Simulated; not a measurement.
# AlCuBr4 — Cu-63 NMR of the central transition

Cell: a structure deposited in the COD, its atoms then relaxed with PBE in this cell.

Space group P-42c (No. 112); a = 5.7321, c = 10.6046 Å.

| site | Wyckoff | site symmetry | x | y | z |
| --- | --- | --- | --- | --- | --- |
| Al | 2b | 222. | 0.5000 | 0.0000 | 0.2500 |
| Cu | 2f | -4.. | 0.5000 | 0.5000 | 0.5000 |
| Br | 8n | 1 | 0.7426 | 0.2332 | 0.3739 |

One atom of each set is listed.

The numbers come from a DFT calculation (r2SCAN, plane waves and PAW, scalar-relativistic, 500 eV cutoff, Γ-centred 5×5×3 k-points, Fermi–Dirac smearing 0.02 eV).

Cu-63 has I = 3/2 and Q = -220.0 mb (Pyykkö 2018); at 9.4 T its Larmor frequency is ν₀ = 106.2 MHz. Only the quadrupole interaction is simulated: positions count from each site's isotropic chemical shift, and J coupling is left out, as are shift anisotropy and dipolar coupling, which fast spinning averages.

Simulated pattern of one Cu site (fast magic-angle spinning, Gaussian broadening 0.04 kHz):

(offset (kHz), height): (-1.890, 0), (-1.815, 4), (-1.741, 6), (-1.666, 6), (-1.592, 7), (-1.517, 7), (-1.443, 7), (-1.368, 7), (-1.293, 8), (-1.219, 8), (-1.144, 83), (-1.070, 73), (-0.995, 54), (-0.921, 48), (-0.846, 45), (-0.771, 44), (-0.697, 44), (-0.622, 45), (-0.548, 48), (-0.473, 54), (-0.399, 65), (-0.324, 100), (-0.249, 89), (-0.175, 0)

(1) Which |C_Q| and η does the pattern imply?

## Answers

(1) The pattern spans 1.57 kHz before broadening and its centre of gravity is at -0.731 kHz, which fixes P_Q; the places of the horns and steps fix η. That gives P_Q = 1.76 MHz, |C_Q| = 1.76 MHz and η = 0.00. The sign of C_Q can't be read from the pattern.

An axis of threefold or higher order runs through Cu, so V_zz lies along it and η is zero.

The run behind this (12 atoms in its input) took 2.3 min of wall time on one thread of Arm Neoverse N1. Command: `dft run input.yaml --threads 1 --pin off --max-ram 2560MiB --backend cpu --events-out ev --progress --plain --runs-dir out`. The host was shared, and the program was a development build.
